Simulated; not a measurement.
Q: NiGe in space group Pnma (No. 62; Ni on 4c, Ge on 4c) is relaxed with the unnamed program at the r²SCAN level (PAW). What lattice parameters of the conventional cell result?

A: a = 5.275 Å, b = 3.468 Å, c = 5.815 Å.

Q: Give the free coordinates with the occupied sites.

A: In one choice of origin and axes:

| atom | site | symmetry | x | y | z |
|---|---|---|---|---|---|
| Ni | 4c | .m. | 0.0051 | 0.2500 | 0.8063 |
| Ge | 4c | .m. | 0.1910 | 0.2500 | 0.4133 |

Q: Is it a metal or does it have a gap at this level?

A: No gap at this level.

The cell was relaxed with r²SCAN under the symmetry of its start. The workflow began spin-polarised and lost its moments. Spin–orbit coupling is left out wherever it is not named.

Potentials: the later of the program's two PAW sets.
